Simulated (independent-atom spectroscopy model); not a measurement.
# Electron backscattering and penetration of TiSe

Material: TiSe, density 6.175 g/cm³ (from a cell in the Crystallography Open Database). Simulated by single-scattering Monte Carlo in a thick homogeneous target (6000 tracks per energy, so values carry statistical noise): Dirac partial-wave elastic cross sections of free atoms and continuous slowing down by the Joy-Luo formula, without straggling or secondary electrons. Tracks are followed down to 3 % of the beam energy or 100 eV, whichever is larger.

Beam tilt 70° from the normal.

| beam (keV) | backscatter coefficient | mean exit energy / beam energy | depth holding 99 % of tracks (nm) | median deposition depth (nm) | radius holding 90 % of exits (nm) |
| --- | --- | --- | --- | --- | --- |
| 3 | 0.57 | 0.77 | 62 | 14 | 41 |
| 5 | 0.58 | 0.79 | 140 | 32 | 87 |
| 50 | 0.59 | 0.83 | 6200 | 1600 | 3900 |

Run: 1.4 s of CPU time on 1 thread of Intel(R) Xeon(R) Processor @ 2.60GHz (shared host), peak memory 0.87 GiB.
